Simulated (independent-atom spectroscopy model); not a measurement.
Simulated ion backscattering from a thin film (Rutherford cross sections with L'Ecuyer screening, mean atomic weights, no energy loss or resonances); ideal resolution, and atoms about as light as the ion give no peak. Conditions: 0.3 MeV ¹H ions, scattering angle 170°.

Q: Which composition gives this spectrum?

```
energy (keV)  relative intensity
       281.7                18.2
       285.2               100.0
       286.3                29.5
```

In this model the signal per atom, relative to the largest, is 0.618 for the peak at 281.7, 0.846 for the peak at 285.2, 1.00 for the peak at 286.3.

A. RbCu₄Se₃
B. Rb₃Cu₈Se₆
C. RbCuSe₄
D. Rb₂Cu₂Se₅

A: C. Assignments: 281.7 Cu, 285.2 Se, 286.3 Rb. Intensity over signal per atom gives Cu 18.2/0.618 ≈ 30, Se 100.0/0.846 ≈ 120, Rb 29.5/1.00 ≈ 30, in the ratio 1 : 4 : 1.
